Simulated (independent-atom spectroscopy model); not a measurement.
Calculated thin-foil intensities (RBEB ionisation, xraylib yields and rates) for an ideal detector. Only a fixed set of main lines is modelled (Kα, Kβ; from Sc Lℓ, Lη, Lα, Lβ1-4,6,15, Lγ1-3; from Gd Mα and Mβ, which are rough), and Siegbahn partners within 80 eV are merged at their weighted mean. Lines under 0.5 % are left out. Conditions: 200 keV beam, spectrum up to 20 keV.

Task: Every element of the compound shows at least one peak. Which elements are present, and in what ratio?

```csv
energy (keV),relative intensity
0.525,93.3
0.556,3.5
0.568,1.0
0.637,26.2
0.648,8.1
0.720,1.6
0.743,1.4
0.851,18.4
0.868,5.1
0.940,0.98
2.422,100.0
2.525,51.0
5.895,41.6
6.490,5.6
7.472,19.7
8.265,2.7
9.419,3.2
10.731,6.1
10.839,53.7
11.712,0.56
12.480,0.79
12.691,2.7
12.976,11.6
13.024,20.5
13.211,2.9
15.248,4.2
15.582,0.69
15.709,0.81
```

In this model the signal per atom, relative to the largest, is 0.311 for the peak at 0.525, 0.623 for the peak at 5.895, 0.591 for the peak at 7.472, 1.00 for the peak at 2.422.

Result: Mn₂NiBi₃O₉. Assignments: 0.525 O Kα1,2, 0.556 Mn Lℓ, 0.568 Mn Lη, 0.637 Mn Lα1,2, 0.648 Mn Lβ1, 0.720 Mn Lβ3,4, 0.743 Ni Lℓ, 0.851 Ni Lα1,2, 0.868 Ni Lβ1, 0.940 Ni Lβ3,4, 2.422 Bi Mα1,2, 2.525 Bi Mβ, 5.895 Mn Kα1,2, 6.490 Mn Kβ1,3, 7.472 Ni Kα1,2, 8.265 Ni Kβ1,3, 9.419 Bi Lℓ, 10.731 Bi Lα2, 10.839 Bi Lα1, 11.712 Bi Lη, 12.480 Bi Lβ6, 12.691 Bi Lβ4, 12.976 Bi Lβ2,15, 13.024 Bi Lβ1, 13.211 Bi Lβ3, 15.248 Bi Lγ1, 15.582 Bi Lγ2, 15.709 Bi Lγ3. Intensity over signal per atom gives O 93.3/0.311 ≈ 300, Mn 41.6/0.623 ≈ 67, Ni 19.7/0.591 ≈ 33, Bi 100.0/1.00 ≈ 100, in the ratio 9 : 2 : 1 : 3.
